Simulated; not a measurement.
Input file for the unnamed code:

Unnamed-code input:
```yaml
crystal:
  lattice:
    - [3.5191736359, 0.0, 0.0]
    - [0.0, 3.5191736359, 0.0]
    - [0.0, 0.0, 3.5191736359]
  atoms:
    - { symbol: Al, position: [0.0, 0.0, 0.0], spin: ... }
    - { symbol: Ni, position: [0.0, 0.5, 0.5], spin: ... }
    - { symbol: Ni, position: [0.5, 0.0, 0.5], spin: ... }
    - { symbol: Ni, position: [0.5, 0.5, 0.0], spin: ... }
kpoints:
  mp_grid: { grid: [20, 20, 20] }
hamiltonian:
  xc: pbesol
  pseudopotentials: { kind: paw }
magnetization: { spin_polarized: true }
scf:
  occupations: { method: fermi_dirac, width: 0.1 }
elastic: { mode: relaxed_ion, stencil: two_point, amplitude: 0.005, f_tol: 0.0005 }
```

Output (shortened):

```
Pseudopotentials: kind: paw
Pseudopotential: Al, paw, valence charge 3
Pseudopotential: Ni, paw, valence charge 18
Functional definition: PBEsol
a single point of the input's cell can leave the moments in the input for a lower state (scf.lower_state_search) …
Crystal: 4 atoms, lattice volume = 43.583 Å³
Basis set: ecut = 420 eV, 847 PW (Γ), exchange–correlation on 48×48×48 points (8 copies of the dense FFT grid, shifted against one another)
Bands: 35, of which v1, the nominal top of the filled ones, is band 29 counted from 1 (28 counted from 0)
Symmetry: 48 space group operations
Space group: Pm-3m (ITA 221), of the structure as read, at distance tolerance 3.5e-5 Å
k-points: 286 of 8000
PAW frozen core: Al, regenerated for the run's functional, and the local potential with it
PAW frozen core: Ni, regenerated for the run's functional, and the local potential with it
Initial density: superposition of atomic densities (chi_scale 0.1, normalization cell)
Initial wavefunctions: pseudopotential atomic-orbital guess
Eigensolver: davidson
Functional: x = pbesol(κ = 0.804, μ = 0.12345679012345678), c = pbesol(β = 0.046)
SCF 1 converged in 16 iterations: F = -17941.308970 eV  dr2 = 3.85e-9
Crystal: 4 atoms, lattice volume = 43.583 Å³
SCF 2 converged in 23 iterations: F = -17941.308970 eV  dr2 = 1.40e-11
WARN: a single point of the input's cell can leave the moments in the input for a lower state (scf.lower_state_search) …
Crystal: 4 atoms, lattice volume = 43.583 Å³
Initial density: read from a saved state, or passed on in memory by an earlier SCF of this step, an earlier step, the calling program or the single point that …
Stability of the state it starts from, as read at its close in the collinear treatment …
all-band conjugate gradients solve this SCF's bands
spin=Collinear: Kerker preconditioning applied to the charge; magnetization (m = ρ↑ − ρ↓) channel mixes plain (no charge-response kernel on spin).
SCF 3 converged in 7 iterations: F = -17941.308970 eV  dr2 = 2.27e-14
WARN: this state was not checked for a lower one beside it: the run's test of it (scf.lower_state_search) could not run behind this SCF …
density extrapolation: transplant  |δρ|_rms = 1.533e-2 e/Å³  SAD shift = 9.269e-3 e/Å³
Crystal: 4 atoms, lattice volume = 43.366 Å³
Symmetry: 16 space group operations
k-points: 726 of 8000
Initial density: handed on by an earlier stage of this run
Initial wavefunctions: those handed on with the density
spin=Collinear: Kerker preconditioning applied to the charge; magnetization (m = ρ↑ − ρ↓) channel mixes plain (no charge-response kernel on spin).
SCF 4 converged in 14 iterations: F = -17941.308042 eV  dr2 = 2.08e-14
density extrapolation: first-order (α = -2.000)  |δρ|_rms = 1.533e-2 e/Å³  SAD shift = 9.199e-3 e/Å³
Crystal: 4 atoms, lattice volume = 43.801 Å³
spin=Collinear: Kerker preconditioning applied to the charge; magnetization (m = ρ↑ − ρ↓) channel mixes plain (no charge-response kernel on spin).
SCF 5 converged in 18 iterations: F = -17941.308097 eV  dr2 = 1.22e-14
density extrapolation: transplant  |δρ|_rms = 1.533e-2 e/Å³  SAD shift = 5.267e-3 e/Å³
Crystal: 4 atoms, lattice volume = 43.583 Å³
Symmetry: 8 space group operations
k-points: 1221 of 8000
spin=Collinear: Kerker preconditioning applied to the charge; magnetization (m = ρ↑ − ρ↓) channel mixes plain (no charge-response kernel on spin).
SCF 6 converged in 14 iterations: F = -17941.308486 eV  dr2 = 3.82e-14
density extrapolation: first-order (α = -2.000)  |δρ|_rms = 1.533e-2 e/Å³  SAD shift = 5.267e-3 e/Å³
Crystal: 4 atoms, lattice volume = 43.583 Å³
spin=Collinear: Kerker preconditioning applied to the charge; magnetization (m = ρ↑ − ρ↓) channel mixes plain (no charge-response kernel on spin).
SCF 7 converged in 22 iterations: F = -17941.308486 eV  dr2 = 5.16e-14
SCF converged after 7 iterations
Magnetization: 0.0000 μB (28.5000 up, 28.5000 down)
Absolute magnetization: 0.0000 μB (∫|ρ↑−ρ↓|)
Spin contamination: 0.0000 ħ² per cell (⟨S²⟩ above its minimum at these occupations)
Per-site moments (μB) at R_I (Å): [(0.0, 1.0264780111235958), (0.0, 1.0264780111235958), (0.0, 1.0264780111235958), (0.0, 1.0264780111235958)]
Free energy (F): -17941.308970 eV
Harris-Foulkes:  -17941.308970 eV  (|F-HF|=7.28e-12)
Internal energy: -17941.168746 eV  (E = F + TS)
E sigma→0 (E₀):  -17941.238858 eV
Entropy (-TS):   -0.140224 eV (-35.056 meV/atom)
Fermi energy:    16.368276 eV
--- Per-component energies (eV) ---
  E_band       = -901.810801
  E_kinetic    = 880.291002
  E_local      = -11850.753963  (includes V_loc(G=0)·N_el)
  E_nonlocal   = 1919.715337
  E_hartree    = 5043.767456
  E_xc         = -296.365483
  E_vxc        = -361.762591  (∫ρ·V_xc dr)
  E_paw        = -5241.005313  (= ΣΔE_a)
  E_vpaw       = -1576.837101  (= ΣTr[D̂ρ^β])
  E_aug_tail   = 0.001585  (compensation charges beyond the density's cutoff)
  E_ewald      = -8397.430375
  E_core_change = 0.611006  (= ΣΔE_core)
  E_smearing   = -0.140224  (= −TS)
  E_closure    = 0.000000  (closes the sum)
  Σ components = -17941.308970   (vs F -17941.308970, Δ=0.00e0)
--- Forces (eV/Å), atoms counted from 1 ---
  atom   1  Al     0.00000000     0.00000000     0.00000000
  atom   2  Ni     0.00000000     0.00000000     0.00000000
  atom   3  Ni     0.00000000     0.00000000     0.00000000
  atom   4  Ni     0.00000000     0.00000000     0.00000000
  max |Σ_I F_I| component: 0.0 eV/Å
--- Stress (GPa, compression-positive) ---
        0.017792       0.000000       0.000000
        0.000000       0.017792       0.000000
        0.000000       0.000000       0.017792
  P = ⅓ Tr σ = 0.0178 GPa (0.178 kbar)
  The stress holds the Pulay correction. Without it, at fixed plane waves, as pw.x and ABINIT print it: P = -0.0379 GPa
  The stress includes an estimate of the error left by incomplete SCF convergence (largest component 0.0000 GPa).
--- Band table (eV; the first three rows and the last of 572) ---
  k-point 0 ↑: bands = ["-86.3292", "-86.2947", "-86.2947", "-46.9336", "-46.9336", "-46.9336", "-46.8633", "-46.8633", "-46.8633", "-46.7653", "-46.7653", "-46.7653", "6.1064", "11.8731", "12.6043", "12.6043", "13.0394", "13.0394", "13.0394", "15.0560", …
  k-point 1 ↑: bands = ["-86.3291", "-86.2949", "-86.2947", "-46.9331", "-46.9331", "-46.9328", "-46.8634", "-46.8634", "-46.8633", "-46.7662", "-46.7656", "-46.7656", "6.1378", "11.8838", "12.5846", "12.6249", "13.0444", "13.0444", "13.0473", "15.0368", …
  k-point 2 ↑: bands = ["-86.3285", "-86.2954", "-86.2947", "-46.9315", "-46.9315", "-46.9304", "-46.8639", "-46.8639", "-46.8634", "-46.7688", "-46.7668", "-46.7668", "6.2319", "11.9110", "12.5250", "12.6858", "13.0591", "13.0591", "13.0707", "14.9812", …
  k-point 285 ↓: bands = ["-86.3061", "-86.3061", "-86.3061", "-46.9426", "-46.9412", "-46.9412", "-46.9412", "-46.8108", "-46.8108", "-46.8108", "-46.7499", "-46.7499", "10.5773", "12.3051", "12.3051", "12.3051", "14.2085", "14.2085", "14.2085", "14.3462", …
  band table: 35 of 35 bands, residual norms ≤ 1.0e-3 eV
--- Elastic constants: 2 strain directions × 2 members + reference (group order 48) ---
  dense FFT box of the reference and of every strained cell: 24×24×24
  strains applied: 11, 23; error gains: componentwise 1.00 (the most a stress slope's error grows in a printed constant), spectral 1.73 (1 for all six strains …
  C = ∂σ_k/∂η_j (tension-positive GPa; Voigt order 11 22 33 23 13 12):
       265.927    172.198    172.198      0.000      0.000      0.000
       172.198    265.927    172.198      0.000      0.000      0.000
       172.198    172.198    265.927      0.000      0.000      0.000
         0.000      0.000      0.000    143.567      0.000      0.000
         0.000      0.000      0.000      0.000    143.567      0.000
         0.000      0.000      0.000      0.000      0.000    143.567
  reference stress σ⁰ (GPa):     -0.018     -0.018     -0.018      0.000      0.000      0.000
  moduli (Voigt/Reuss/Hill, GPa): K = 203.44/203.44/203.44   G = 104.89/78.65/91.77   E = 239.32   ν = 0.304
  mechanically stable: yes (min eigenvalue of sym C = 93.73 GPa)
  strain η (Voigt 11):  stress-route row diagonal C_11 = 265.93 GPa, energy-path curvature d²(F+E_count+ΔE)/dδ²/Ω₀ = 266.01 GPa
         δ    σ_11 (GPa)             F (eV)   n_scf  n_hpsi   n_pw
    -5.000e-3      -1.3614      -17941.3080416      14  575353    876   relax 0 steps, max|allowed force component| 0.0 eV/Å
     5.000e-3       1.2979      -17941.3080968      18  686674    880   relax 0 steps, max|allowed force component| 0.0 eV/Å
  strain η (Voigt 23):  stress-route row diagonal C_44 = 143.57 GPa, energy-path curvature d²(F+E_count+ΔE)/dδ²/Ω₀ = 143.48 GPa
         δ    σ_23 (GPa)             F (eV)   n_scf  n_hpsi   n_pw
    -5.000e-3      -0.7178      -17941.3084857      14  1064152    876   relax 0 steps, max|allowed force component| 0.0 eV/Å
     5.000e-3       0.7178      -17941.3084857      22  1451754    876   relax 0 steps, max|allowed force component| 0.0 eV/Å
```

Cost: around 14 core-minutes (rough) on shared cores.

The PBEsol relaxation kept the symmetry of its start. Magnetic state: the run started spin-polarised but lost its moments, so these are the constants of the non-magnetic state, not a proven ground state. With narrower smearing (Gaussian, 0.05 eV) on a 9×9×9 mesh, the same cell stays ferromagnetic, at 0.72 μB per cell. As this level gives no gap, shear constants depend on the k-mesh and smearing (Fermi–Dirac, 0.1 eV here).

Potentials: the later of the program's two PAW sets.

The unnamed code is a plane-wave DFT program.
